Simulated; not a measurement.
A starting guess for SnMo$_{3}$C:

```
CELL_PARAMETERS angstrom
      4.19220     0.00000     0.00000
      0.00000     4.19220     0.00000
      0.00000     0.00000     4.19220
ATOMIC_POSITIONS crystal
  Sn 0.00000 0.00000 0.00000
  Mo 0.00000 0.50000 0.50000
  Mo 0.50000 0.00000 0.50000
  Mo 0.50000 0.50000 0.00000
  C  0.50000 0.50000 0.50000
```

Q: What pressure does the unnamed program at the r²SCAN level (PAW) find here?

A: 1.0 GPa.

Q: Cell and atoms are relaxed under the start's symmetry. What changes?

A: The volume grows by 0.4 % and the energy changes by 0 meV/atom; space group Pm-3m. Structure at the end of this first relaxation, on a coarse k-mesh:
```
CELL_PARAMETERS angstrom
      4.19802     0.00000     0.00000
      0.00000     4.19802     0.00000
      0.00000     0.00000     4.19802
ATOMIC_POSITIONS crystal
  Sn 0.00000 0.00000 0.00000
  Mo 0.00000 0.50000 0.50000
  Mo 0.50000 0.00000 0.50000
  Mo 0.50000 0.50000 0.00000
  C  0.50000 0.50000 0.50000
```

The start of the workflow was typed in or built on a structure type; neither database checked (COD, Materials Project) lists it. Its standing as an ambient phase is unchecked. The r²SCAN relaxation kept the symmetry of its start; whether a distortion lowers the energy is not shown. No spin polarisation was allowed. Spin–orbit coupling is left out wherever it is not named.

Potentials: the earlier of the program's two PAW sets. The files were generated under PBE; for other functionals the program regenerates the frozen cores, and for LDA and PBEsol the local potential too.
